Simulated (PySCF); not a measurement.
A molecule has these computed properties:

* **dipole moment (ωB97X/def2-TZVPD, PySCF; gas phase, geometry r2SCAN-D4/def2-TZVPD)**: 11.48 D
* **mean static polarisability (ωB97X/def2-TZVPD, PySCF; gas phase, geometry r2SCAN-D4/def2-TZVPD)**: 63.0 bohr³
* **dipole moment (PBE/def2-TZVPD, PySCF; gas phase, geometry PBE0-D3(BJ)/def2-TZVPD)**: 10.69 D
* **orbital gap (ωB97X/def2-TZVPD, PySCF; gas phase, geometry r2SCAN-D4/def2-TZVPD)**: 7.36 eV
* **orbital gap (PBE/def2-TZVPD, PySCF; gas phase, geometry r2SCAN-D4/def2-TZVPD)**: 2.43 eV
* **highest occupied level (PBE/def2-TZVPD, PySCF; gas phase, geometry PBE0-D3(BJ)/def2-TZVPD)**: -4.49 eV
* **mean static polarisability (CAM-B3LYP/def2-TZVPD, PySCF; gas phase, geometry PBE0-D3(BJ)/def2-TZVPD)**: 64.6 bohr³
* **orbital gap (HF/def2-TZVPD, PySCF; gas phase, geometry r2SCAN-D4/def2-TZVPD)**: 7.32 eV
* **highest occupied level (CAM-B3LYP/def2-TZVPD, PySCF; gas phase, geometry PBE0-D3(BJ)/def2-TZVPD)**: -6.69 eV

**Question.** Which substance is it?
A) IK (SMILES [K][I])
B) HISn (SMILES [SnH][I])
C) I2Sb+ (SMILES [I][Sb+][I])
D) H2BI (SMILES BI)

**Answer.** A, IK (SMILES [K][I]). The others differ: I2Sb+ (SMILES [I][Sb+][I]) has highest occupied level -11.58 eV (PBE/def2-TZVPD, PySCF; gas phase, geometry PBE0-D3(BJ)/def2-SVP) and highest occupied level -13.86 eV (CAM-B3LYP/def2-TZVPD, PySCF; gas phase, geometry PBE0-D3(BJ)/def2-SVP); HISn (SMILES [SnH][I]) has dipole moment 2.73 D (ωB97X/def2-TZVPD, PySCF; gas phase, geometry B3LYP-D3(BJ)/def2-TZVP) and mean static polarisability 85.1 bohr³ (ωB97X/def2-TZVPD, PySCF; gas phase, geometry B3LYP-D3(BJ)/def2-TZVP); H2BI (SMILES BI) has highest occupied level -8.83 eV (CAM-B3LYP/def2-TZVPD, PySCF; gas phase, geometry B3LYP-D3(BJ)/def2-TZVP) and mean static polarisability 50.3 bohr³ (CAM-B3LYP/def2-TZVPD, PySCF; gas phase, geometry B3LYP-D3(BJ)/def2-TZVP).
